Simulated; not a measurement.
**Is this Ge₂F₃ stable against decomposition?**

The calculation used DFT PBE, scalar-relativistic, plane waves, PAW. All cells share a 420 eV cutoff and Γ-centred k meshes spaced at most about 0.3 Å⁻¹ (about 0.25 or finer for metals, 2π included). No spin polarisation.

The zero of energy is the elements' standard structures at the same level (F₂ as a molecule); no fitted shifts are applied.

Temperature and zero-point effects are left out. No dispersion correction is applied, so the spacing and binding between layers, chains or molecules are poorly described (GeF2 P2_12_12_1). In Ge2F3 Pm-3m an odd number of electrons in the primitive cell allows no gap without spin; a larger cell or a magnetic state could open one. Ge stands nearly free of neighbours here, and without spin polarisation the energy of such atoms comes out too high. A magnetic state wasn't ruled out in cells without spin, among them Ge2F3 Pm-3m.

The competitors are the elements and 5 reference phases of this chemical system (from databases or known types: Ge3F8, Ge5F12, Ge7F16, GeF2, GeF4), relaxed at the same level; other known phases may be missing.

The candidate was reached from: random cell.

```cif
data_structure
_symmetry_space_group_name_H-M 'Pm-3m'
_symmetry_Int_Tables_number 221
_cell_length_a 4.4042
_cell_length_b 4.4042
_cell_length_c 4.4042
_cell_angle_alpha 90.000
_cell_angle_beta 90.000
_cell_angle_gamma 90.000
_cell_volume 85.43
loop_
_atom_site_label
_atom_site_type_symbol
_atom_site_symmetry_multiplicity
_atom_site_Wyckoff_symbol
_atom_site_fract_x
_atom_site_fract_y
_atom_site_fract_z
_atom_site_occupancy
Ge1 Ge 1 a 0.00000 0.00000 0.00000 1
Ge2 Ge 1 b 0.50000 0.50000 0.50000 1
F1 F 3 c 0.00000 0.50000 0.50000 1
```

Task: Is it stable, and against what?

Result: Not stable. Its formation energy is -1.200 eV/atom. The lowest competing mixture at this composition is this:

```tsv
phase	space group	source	share of atoms	ΔE_f (eV/atom)
Ge	-	element	0.1000	-0.0032
GeF2	P2_12_12_1 (No. 19)	COD	0.9000	-2.095
```

The lowest database cell of Ge (-0.0032) lies slightly below the reference, hence the non-zero entry.

The mixture lies at -1.886 eV/atom, and the candidate lies 0.69 eV/atom above it. The candidate matches no cell in the subsets of the Crystallography Open Database and the Materials Project at hand. A phase this far over the hull is unlikely to be made.
